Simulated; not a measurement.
LaC, relaxed from a wurtzite start to space group P6_3/mmc (read at 0.02 Å)

Method: PBE, scalar-relativistic; no spin polarisation; PAW, 420 eV, Γ-centred 10×10×6 mesh, 0.05 eV Gaussian smearing; PAW files: the program's generated set soft_2.

```yaml
crystal:
  lattice:
    - [4.24615, 0.00000, 0.00000]
    - [-2.12308, 3.67728, 0.00000]
    - [0.00000, 0.00000, 5.87624]
  atoms:
    - { symbol: La, position: [0.66667, 0.33333, 0.06260] }
    - { symbol: La, position: [0.33333, 0.66667, 0.56260] }
    - { symbol: C, position: [0.66667, 0.33333, 0.56260] }
    - { symbol: C, position: [0.33333, 0.66667, 0.06260] }
```

The cell came from substitution into a structure type; no database entry of this phase was matched, which doesn't show that none exists.

The cell has space group P6_3/mmc (read at 0.01 Å). In it the stress is 0.00, 0.00, 0.00, 0.00, 0.00, 0.00 GPa and the largest force component 0.000 eV/Å. Each change below starts from this cell, without further relaxation. Stress is in GPa, positive in compression, in the order xx, yy, zz, yz, xz, xy; energies are counted from the cell above and are free energies with the smearing's entropy, which match forces and stress in a metal.

Question: One atom was moved along a Cartesian axis, and these forces appeared. Which atom, and about how far?
| atom | Fx (eV/Å) | Fy | Fz |
| --- | --- | --- | --- |
| La1 | 0.000 | 0.000 | 0.357 |
| La2 | 0.000 | 0.000 | -0.555 |
| C3 | 0.000 | 0.000 | 0.207 |
| C4 | 0.000 | 0.000 | -0.009 |

Answer: Atom 2 (La) is moved by 0.08 Å along z; the energy changes by 22.0 meV per cell.

Question: One atom was moved along a Cartesian axis, and these forces appeared. Which atom, and about how far?
```
atom  Fx (eV/Å)     Fy      Fz
 La1      0.000  0.000  -0.008
 La2      0.000  0.000   0.520
  C3      0.000  0.000  -0.686
  C4      0.000  0.000   0.174
```

Answer: Atom 3 (C) is moved by 0.20 Å along z; the energy changes by 67.7 meV per cell.

Question: What stress follows from an engineering strain of 2 % in yz, atoms carried along?

Answer: 0.00, -0.01, 0.01, -0.76, 0.00, 0.00 GPa; the energy changes by 4.3 meV per cell.
The change of the stress over the strain gives a clamped-atom stiffness of about 38 GPa for this component.
In a harmonic crystal the energy would rise by V(½Cε² − σ₀ε), with σ₀ the stress of the unstrained cell, = 4.3 meV, which matches.

Question: What stress follows from an engineering strain of -2 % in xz, atoms carried along?

Answer: -0.01, 0.00, 0.01, 0.00, 0.76, 0.00 GPa; the energy changes by 4.3 meV per cell.
The change of the stress over the strain gives a clamped-atom stiffness of about 38 GPa for this component.
In a harmonic crystal the energy would rise by V(½Cε² − σ₀ε), with σ₀ the stress of the unstrained cell, = 4.3 meV, which matches.

Question: All atoms and the cell are disturbed at random:
```xyz
4
Lattice="4.2591 0.0122 -0.0047 -2.1190 3.6809 -0.0290 -0.0066 -0.0501 5.8684" Properties=species:S:1:pos:R:3 pbc="T T T"
La    2.1394    1.1925    0.3493
La   -0.0204    2.3550    3.2719
C     2.1536    1.2756    3.2979
C    -0.0005    2.5004    0.3512
```
Give the energy change, the stress and the forces.

Answer: 90.4 meV per cell; stress 0.28, -0.45, -0.06, 0.61, 0.09, 0.35 GPa.
```
atom  Fx (eV/Å)      Fy      Fz
 La1     -0.080   0.502   0.006
 La2      0.329   0.807   0.062
  C3     -0.294  -0.774  -0.047
  C4      0.046  -0.536  -0.021
```

Question: All atoms and the cell are disturbed at random:
```
CELL_PARAMETERS angstrom
4.26182 0.04011 -0.00140
-2.09618 3.61843 0.00965
-0.00194 0.01431 5.84425
ATOMIC_POSITIONS crystal
La 0.63893 0.32365 0.05185
La 0.33260 0.68035 0.56668
C 0.68061 0.32656 0.56355
C 0.34785 0.66945 0.06832
```
Give the energy change, the stress and the forces.

Answer: 184.0 meV per cell; stress 0.19, 3.49, 1.01, -0.15, -0.03, -1.39 GPa.
```
atom  Fx (eV/Å)      Fy      Fz
 La1      1.080   0.353   0.626
 La2      0.386  -0.665  -0.447
  C3     -0.549   0.516   0.068
  C4     -0.917  -0.204  -0.247
```

Scalar-relativistic only: spin–orbit splittings of the heavy atoms' levels are missing.

Cost: 7 timed runs behind this (PBE single point; inputs of 4 atoms) took 7 to 29 s of wall time each (median 10 s), on 2 threads of Arm Neoverse V2. Launch command: `dft run input.yaml --threads 2 --pin off --max-ram 2662MiB --backend cpu --events-out ev --progress --plain --runs-dir out`. The hosts were shared, and the program was a development build.
